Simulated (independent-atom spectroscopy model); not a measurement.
## X-ray reflectivity of WSe₂ / GaN

Calculated: specular X-ray reflectivity by Parratt recursion with Névot-Croce roughness and Henke factors; no beam divergence or background; θ is the grazing angle of incidence, not 2θ. Photon energy 17479.3 eV; layers from the top.

```
layer  density (g/cm³)  thickness (nm)  roughness of its top (nm)
 WSe₂             7.98            10.2                       0.32
  GaN             6.15       substrate                        0.7
```

(θ (°), log₁₀ R): (0.090, -0.04), (0.130, -0.08), (0.170, -0.41), (0.210, -1.03), (0.250, -1.72), (0.290, -2.04), (0.330, -2.16), (0.370, -2.41), (0.410, -2.75), (0.450, -2.98), (0.490, -3.05), (0.530, -3.15), (0.570, -3.35), (0.610, -3.58), (0.650, -3.71), (0.690, -3.76), (0.730, -3.86), (0.770, -4.03), (0.810, -4.19), (0.850, -4.29), (0.890, -4.36), (0.930, -4.46), (0.970, -4.59), (1.010, -4.72), (1.050, -4.81), (1.090, -4.89), (1.130, -4.99), (1.170, -5.10), (1.210, -5.21), (1.250, -5.30), (1.290, -5.40), (1.330, -5.49), (1.370, -5.60), (1.410, -5.70), (1.450, -5.79), (1.490, -5.89), (1.530, -5.98), (1.570, -6.08), (1.610, -6.18), (1.650, -6.28)

The reflectivity stays below one half from 0.17° on. Away from its ends the grid shows no minima deeper than 0.02 in log₁₀ R, and log₁₀ R is -6.3 at 1.65°.
